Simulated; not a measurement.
Problem. MoSe$_{2}$ (CdI2 type, P-3m1) is relaxed with plane-wave PAW PBE. What lattice parameters of the conventional cell result?

Solution. a = 3.288 Å, c = 7.308 Å.

Problem. Give the free coordinates with the occupied sites.

Solution. In one choice of origin and axes:

```tsv
atom	site	symmetry	x	y	z
Mo	1a	-3m.	0.0000	0.0000	0.0000
Se	2d	3m.	0.3333	0.6667	0.2353
```

Problem. Is it a metal or does it have a gap at this level?

Solution. No gap at this level.

A made-up cell: these elements were put on the sites of a structure type; the Crystallography Open Database copy checked does not list it. It is not the phase usual at ambient conditions (space group No. 194). The cell was relaxed with PBE under the symmetry of its start; whether a distortion lowers the energy is not shown. No spin polarisation was allowed. A crystal of weakly bound layers computed without a dispersion correction: the cell and the soft elastic constants depend strongly on that. Scalar-relativistic: spin–orbit coupling is off unless named, which matters more the heavier the elements.

Potentials: the later of the program's two PAW sets.
